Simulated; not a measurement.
Data:

TiO2:
```
TiO2
1.0
    6.09422     1.86652     0.00000
   -6.09422     1.86652     0.00000
   -1.91877     0.00000     6.27363
Ti O
4 8
Cartesian
  2.34746   1.86652   4.49993
 -4.26623   1.86652   1.77370
 -6.22957   1.86652   4.45190
  4.31079   1.86652   1.82174
 -6.09419   1.86652   2.32424
  4.17542   1.86652   3.94939
  0.33344   1.86652   4.42804
 -2.25222   1.86652   1.84559
 -4.48004   1.86652   0.02314
  2.56126   1.86652   6.25049
  2.21098   1.86652   2.17702
 -4.12976   1.86652   4.09661
```

This is the r²SCAN-relaxed structure.

Q: All from plane-wave PAW r²SCAN, unless another level is named. Predict the Bader charges.

A: Ti +2.34 to +2.36, O -1.25 to -1.08 e.

Space group C2/m. The workflow started from a Materials Project entry (that database holds measured and hypothetical structures alike); the Crystallography Open Database copy checked does not list it. It is not the phase usual at ambient conditions (space group No. 61, 136, 141). The r²SCAN relaxation kept the symmetry of its start; whether a distortion lowers the energy is not shown. No spin polarisation was allowed.

Potentials: the later of the program's two PAW sets.
